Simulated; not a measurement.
LaInHO₂ in space group P4/mmm (No. 123; La on 1d, In on 1a, O on 2f, H on 1b), a = 4.3510 Å, b = 4.3510 Å, c = 3.6591 Å, α = 90.00°, β = 90.00°, γ = 90.00°.

Relaxed with r²SCAN.

### Question
Tabulate the valence density and the electron localisation function along the shortest La–O contact (2.84 Å), r²SCAN (plane waves, PAW).

### Answer


| distance from La (Å) | density (e/Å³) | ELF |
|---|---|---|
| 0.28 | 1.77 | 0.12 |
| 0.43 | 1.71 | 0.41 |
| 0.57 | 1.66 | 0.67 |
| 0.71 | 1.49 | 0.80 |
| 0.85 | 1.15 | 0.82 |
| 0.99 | 0.76 | 0.77 |
| 1.14 | 0.45 | 0.56 |
| 1.28 | 0.26 | 0.23 |
| 1.42 | 0.18 | 0.09 |
| 1.56 | 0.17 | 0.10 |
| 1.71 | 0.23 | 0.28 |
| 1.85 | 0.35 | 0.58 |
| 1.99 | 0.62 | 0.76 |
| 2.13 | 1.14 | 0.82 |
| 2.27 | 2.20 | 0.83 |
| 2.42 | 4.01 | 0.77 |
| 2.56 | 6.20 | 0.60 |

The density is the valence pseudo-density with augmentation charge, so density and ELF within about 1 Å of a nucleus are not all-electron values.

The start of the workflow was typed in or built on a structure type; neither database checked (COD, Materials Project) lists it. Whether it is the stable phase at ambient conditions was not checked. The r²SCAN relaxation kept the symmetry of its start; its stability against distortions is not shown here. Spin–orbit coupling is left out wherever it is not named.

Potentials: the earlier of the program's two PAW sets. The files were generated under PBE; for other functionals the program regenerates the frozen cores, and for LDA and PBEsol the local potential too.
